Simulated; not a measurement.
Relaxed-ion elastic tensor of TaAl (rock salt, Fm-3m) in GPa (Voigt order), r²SCAN in a plane-wave PAW code; density 9.52 g/cm³, 18.14 Å³ per atom.

|  | 1 | 2 | 3 | 4 | 5 | 6 |
|---|---|---|---|---|---|---|
| 1 | 335 | 25.2 | 25.2 | 0.0 | 0.0 | 0.0 |
| 2 | 25.2 | 335 | 25.2 | 0.0 | 0.0 | 0.0 |
| 3 | 25.2 | 25.2 | 335 | 0.0 | 0.0 | 0.0 |
| 4 | 0.0 | 0.0 | 0.0 | -4.1 | 0.0 | 0.0 |
| 5 | 0.0 | 0.0 | 0.0 | 0.0 | -4.1 | 0.0 |
| 6 | 0.0 | 0.0 | 0.0 | 0.0 | 0.0 | -4.1 |

Problem. Is the crystal mechanically stable?

Solution. Not by this tensor: the smallest eigenvalue of C is -4.1 GPa (C44). It lies so close to zero that one k-mesh (28×28×28) and one smearing don't settle its sign.

The start of the workflow was typed in or built on a structure type; neither database checked (COD, Materials Project) lists it. Its standing as an ambient phase is unchecked. Symmetry was held in the r²SCAN relaxation. No spin polarisation was allowed. As this level gives no gap, shear constants depend on the k-mesh and smearing (Fermi–Dirac, 0.1 eV here). Spin–orbit coupling is left out wherever it is not named.

Potentials: the earlier of the program's two PAW sets. The files were generated under PBE; for other functionals the program regenerates the frozen cores, and for LDA and PBEsol the local potential too.
